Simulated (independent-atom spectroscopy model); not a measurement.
**X-ray reflectivity of LiNbO₃ / W / CeO₂ / Ir / GaAs**

Calculated: specular X-ray reflectivity by Parratt recursion with Névot-Croce roughness and Henke factors; no beam divergence or background; θ is the grazing angle of incidence, not 2θ. Photon energy 17479.3 eV; layers from the top.

```csv
layer,density (g/cm³),thickness (nm),roughness of its top (nm)
LiNbO₃,4.47,4.73,0.37
W,16.69,18.4,0.98
CeO₂,7.02,44.9,0.32
Ir,21.05,31,0.52
GaAs,5.32,substrate,0.62
```

(θ (°), log₁₀ R): (0.060, -0.01), (0.070, -0.01), (0.080, -0.01), (0.090, -0.01), (0.100, -0.02), (0.110, -0.02), (0.120, -0.02), (0.130, -0.03), (0.140, -0.03), (0.150, -0.04), (0.160, -0.05), (0.170, -0.06), (0.180, -0.07), (0.190, -0.09), (0.200, -0.11), (0.210, -0.14), (0.220, -0.20), (0.230, -0.27), (0.240, -0.42), (0.250, -0.69), (0.260, -1.14), (0.270, -1.33), (0.280, -1.39), (0.290, -1.30), (0.300, -1.13), (0.310, -2.08), (0.320, -1.65), (0.330, -2.15), (0.340, -2.22), (0.350, -1.61), (0.360, -2.66), (0.370, -1.59), (0.380, -1.63), (0.390, -2.46), (0.400, -2.04), (0.410, -2.35), (0.420, -2.77), (0.430, -2.16), (0.440, -2.44), (0.450, -2.21), (0.460, -1.87), (0.470, -2.63), (0.480, -2.97), (0.490, -2.59), (0.500, -3.00), (0.510, -2.51), (0.520, -2.97), (0.530, -3.06), (0.540, -2.63), (0.550, -2.41)

The reflectivity stays below one half from 0.24° on. Away from its ends the grid shows 10 minima deeper than 0.02 in log₁₀ R, and log₁₀ R is -2.4 at 0.55°. Above the critical angle this step would barely resolve the fastest fringes.
